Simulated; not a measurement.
NiAgO2 (space group R-3m)

```xyz
4
Lattice="1.4511 0.8378 6.0887 -1.4511 0.8378 6.0887 0.0000 -1.6756 6.0887" Properties=species:S:1:pos:R:3 pbc="T T T"
Ni     0.0000     0.0000     9.1331
Ag     0.0000     0.0000     0.0000
O      0.0000     0.0000    16.1827
O      0.0000     0.0000     2.0835
```

The slice is a (-1 1 0 4) plane (indices of the conventional cell) through the point (0.114, 0.114, 0.114) (fractional), spanned by u = [1 0 -1] and v = [1 -1 1] in vectors of this cell: u (2.90 Å) and v (6.95 Å, at 90° to u). It covers one period; positions are fractions (u, v).

Method: PBEsol (plane waves to 420 eV, PAW, scalar-relativistic). k mesh 17×17×17. Near the nuclei the fields are pseudised (PAW); where an atom keeps semicore shells as valence, they peak there. NiAgO2 is run spin-polarised and with no Hubbard U. NiAgO2 was relaxed with its symmetry unable to fall. Relaxed NiAgO2 ends ferromagnetic. The magnetic order is the one the run started from; other orders were not tried.

Task: Predict the map of the ELF of the down spins on the slice.

Result: 
```tsv
v \ u	0.00	0.15	0.31	0.46	0.62	0.77	0.92
0.88	0.54	0.40	0.14	0.04	0.06	0.26	0.50
0.75	0.27	0.22	0.15	0.12	0.13	0.18	0.26
0.62	0.18	0.16	0.15	0.18	0.16	0.14	0.17
0.50	0.06	0.07	0.11	0.12	0.11	0.09	0.06
0.38	0.07	0.23	0.74	0.81	0.81	0.53	0.09
0.25	0.15	0.19	0.80	0.70	0.79	0.55	0.13
0.12	0.52	0.33	0.09	0.10	0.09	0.17	0.47
0.00	x	0.78	0.59	0.09	0.22	0.81	x
```

Values: ELF of the down spins. Points within 0.4 Å of a nucleus are blanked (x), as the pseudised field means little there.
